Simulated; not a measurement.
Problem. Each is relaxed and computed with PBEsol (plane waves, PAW). Which is the only one that comes out as a metal at this level?
A. Zn3InGaO6, R3m (Pearson symbol hR11)
B. GaAs, P6_3mc (Ga on 2b, As on 2b, Ga on 2a, As on 2a)
C. InAs, zinc blende
D. LaN, zinc blende

Solution. C, InAs, zinc blende. InAs: metal at this level only (PBEsol closes the gap; real InAs is a narrow-gap semiconductor); GaAs: gap 0.43 eV (direct); Zn3InGaO6: gap 1.00 eV (direct); LaN: gap 1.07 eV (indirect). Typed or built starts, not in the databases checked: LaN, zinc blende. Not the usual ambient phase: GaAs, P6_3mc (Ga on 2b, As on 2b, Ga on 2a, As on 2a). Standing as an ambient phase not checked: Zn3InGaO6, R3m (Pearson symbol hR11). All cells were relaxed under the symmetry of their starts (and spin orders); stability against distortions was not tested throughout. Spin–orbit coupling is left out wherever it is not named.

Potentials: the later of the program's two PAW sets.
